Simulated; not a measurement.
ScN4Si2:
```
CELL_PARAMETERS angstrom
      2.98685     0.00000     0.00000
     -1.49342     2.58668     0.00000
      0.00000     0.00000    40.00000
ATOMIC_POSITIONS crystal
  N  0.33333 0.66667 0.41171
  Si 0.66667 0.33333 0.42409
  N  0.66667 0.33333 0.46801
  Sc 0.00000 0.00000 0.50000
  N  0.33333 0.66667 0.53199
  Si 0.33333 0.66667 0.57591
  N  0.66667 0.33333 0.58829
```
The layer is periodic in x and y and isolated along z.

In-plane strain on the PBE-relaxed layer, atoms relaxed; DFT-PBE with PAW potentials. Atoms were relaxed within the symmetry left by each strain (C2/m for strain along x alone) and in a cell of one formula unit, so buckling under compression is not allowed; words on stability below refer to the unstrained layer.

```csv
strain x / y (%),ΔE (meV/atom),tension xx (N/m),tension yy (N/m),thickness (Å),work function (eV)
-4 / -4,61.9,-24.43,-24.43,7.22,6.95
-2 / -2,14.8,-11.21,-11.21,7.14,6.94
-1 / 0,1.4,-4.03,-1.25,7.08,6.94
0 / 0,0.0,0.00,0.00,7.06,6.95
1 / 0,1.3,3.71,1.25,7.04,6.95
2 / 2,13.2,8.99,8.99,6.99,6.89
4 / 4,48.7,15.66,15.66,6.90,6.76
```

Space group P-3m1 (MA2Z4 (octahedral core, outer Z over the far inner Z)-type). The layer was typed in or built on a layer type; whether it exists free-standing was not checked. The cell was relaxed with PBE under the symmetry of its start; its stability against distortions is not shown here. The workflow began spin-polarised and lost its moments. The cell computed holds a single Sc atom, so no antiferromagnetic order between Sc atoms was within reach.

Potentials: the later of the program's two PAW sets.
